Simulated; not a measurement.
Re$_{2}$B:
```
Re2B
1.0
    3.50473     0.00000     0.00000
    0.00000     3.50473     0.00000
    0.00000     0.00000     5.93957
Re B
4 2
Direct
  0.00000   0.00000   0.00000
  0.50000   0.50000   0.00000
  0.50000   0.00000   0.34901
  0.00000   0.50000   0.65099
  0.50000   0.00000   0.71190
  0.00000   0.50000   0.28810
```

Relaxed with PBEsol. Special points in fractions of this cell's reciprocal vectors: Γ (0.000, 0.000, 0.000); X (0.000, 0.500, 0.000); M (0.500, 0.500, 0.000); Z (0.000, 0.000, 0.500); R (0.000, 0.500, 0.500); A (0.500, 0.500, 0.500).

Problem. List the band energies nearest the Fermi level at these points for PBEsol with spin–orbit coupling in a plane-wave PAW code.

Solution. In eV from the Fermi level; about four levels below and three above (degenerate sets whole), none deeper than 8.9 eV; points with the same levels are listed once.

| k | below | above |
|---|---|---|
| Γ | -0.79 -0.79 -0.32 -0.32 | 0.14 0.14 1.72 1.72 |
| X | -0.36 -0.36 -0.36 -0.36 | 0.33 0.33 0.33 0.33 |
| M | -0.01 -0.01 -0.01 -0.01 | 0.21 0.21 0.21 0.21 |
| Z | -0.07 -0.07 -0.04 -0.04 | 0.16 0.16 0.59 0.59 |
| R | -0.72 -0.72 -0.72 -0.72 | 0.55 0.55 0.55 0.55 |
| A | -0.30 -0.30 -0.30 -0.30 | 0.07 0.07 0.07 0.07 |

Space group P4/nmm. The cell is a constructed one: a structure type filled with these elements; neither database checked (COD, Materials Project) lists it. Its standing as an ambient phase is unchecked. The cell was relaxed with PBEsol under the symmetry of its start; of distortions, only those at the zone centre were tested. No spin polarisation was allowed.

Potentials: the earlier of the program's two PAW sets. The files were generated under PBE; for other functionals the program regenerates the frozen cores, and for LDA and PBEsol the local potential too.
